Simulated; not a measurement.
# Ga3As: a faulty run and its cure

Someone meant to compute Ga3As with PBE, plane waves and PAW and wrote this input.

```yaml
crystal:
  lattice:
    - [4.30986, 0.0, 0.0]
    - [0.0, 4.30986, 0.0]
    - [0.0, 0.0, 4.30986]
  atoms:
    - { symbol: Ga, position: [0.0031344064, 0.5458112347, 0.477695831] }
    - { symbol: Ga, position: [0.5715502788, -0.0062700548, 0.512364684] }
    - { symbol: Ga, position: [0.5184581197, 0.4645611892, 0.0166960469] }
    - { symbol: As, position: [0.0189456162, -0.0013715159, 0.0103696625] }
basis:
  ecutwfc: 420
kpoints:
  mp_grid: { grid: [6, 6, 6] }
hamiltonian:
  xc: pbe
scf:
  occupations: { method: gaussian, width: 0.1 }
output:
  forces: true
  stress: true
  eigenvalues: true
relax:
  adjacent_minimum: "off"
  f_tol: 0.005
  max_steps: 1
  cell: { stress_tol: 0.05 }
```

Command:

```bash
dft run input.yaml --threads 1 --pin off --max-ram 2560MiB --backend cpu --events-out ev --progress --plain --runs-dir out
```

The program printed (HF is the Harris–Foulkes energy, dr2 the density residual in eV):

```text
Pseudopotential: Ga, paw, valence charge 13, recommended cutoff 420 eV (normal)
Pseudopotential: As, paw, valence charge 15, recommended cutoff 420 eV (normal)
Crystal: 4 atoms, lattice volume = 80.055 Å³
Basis set: ecut = 420 eV, 1551 PW (Γ), exchange–correlation on 60×60×60 points (8 copies of the dense FFT grid, shifted against one another)
Bands: 33, of which v1, the nominal top of the filled ones, is band 27 counted from 1 (26 counted from 0)
Symmetry: 1 space group operations
Space group: P1 (ITA 1), of the structure as read, at distance tolerance 4.3e-5 Å
k-points: 112 of 216 (time reversal used)
Initial density: superposition of atomic densities, corrected by the library's trained network
SCF iter   1: HF=-16204.794384 eV  Δρ=1.79e-3  dr2=4.75e-3
SCF iter   2: HF=-16204.792537 eV  Δρ=1.17e-3  dr2=1.89e-3
SCF iter   3: HF=-16204.792408 eV  Δρ=4.80e-4  dr2=2.15e-4
SCF iter   4: HF=-16204.792234 eV  Δρ=1.78e-4  dr2=3.51e-5
   ...
SCF iter   9: HF=-16204.792226 eV  Δρ=1.89e-6  dr2=2.17e-9
SCF iter  10: HF=-16204.792226 eV  Δρ=5.32e-7  dr2=2.24e-10
SCF iter  11: F=-16204.792226 eV  HF=-16204.792226 eV  Δρ=1.01e-7  dr2=1.16e-11
SCF 1 converged in 11 iterations: F = -16204.792226 eV  dr2 = 1.16e-11
relax step   1: F+E_penalty+E_count = -16204.79222615 eV  Δ(F+E_penalty+E_count) = +0.000e0 eV  max|allowed force component| = 4.495e-1 eV/Å  Δτ_max = 0.0000 Å  P = +0.716 GPa  Ω = 80.055 Å³  (11 SCF iters, accepted)
Step failed. What follows is not a result of the run: it is the report of the last solve that finished, which converged after 11 SCF iterations.
Free energy (F): -16204.792226 eV
E sigma→0 (E₀):  -16204.787468 eV
Entropy (-TS):   -0.009515 eV (-2.379 meV/atom)
Fermi energy:    9.462932 eV
--- Forces (eV/Å), atoms counted from 1 ---
  atom   1  Ga     0.44950191    -0.31552319     0.14742336
  atom   2  Ga    -0.40552084     0.22481234     0.11032170
  atom   3  Ga    -0.17898086     0.02148210    -0.18122511
  atom   4  As     0.13499986     0.06922870    -0.07651989
--- Stress (GPa, compression-positive) ---
        0.871403      -0.987173      -0.048351
       -0.987173       1.129049      -0.171793
       -0.048351      -0.171793       0.147428
  P = ⅓ Tr σ = 0.7160 GPa (7.160 kbar)
```

Problem. Name the fault and the cure.

Solution. The fault is a relaxation cut at too few steps. Forces or stress still stood over their tolerances at the last step allowed. The cure is more steps.

Fix:

```diff
 relax:
-  max_steps: 1
+  max_steps: 100
```

With the mended input the run converges and gives a pressure of -0.02 GPa, a largest force of 0.003 eV/Å.

Time of the mended run: 7.2 min on 1 thread of Intel(R) Xeon(R) Platinum 8488C (Sapphire Rapids), on a shared host, peak memory 0.56 GiB.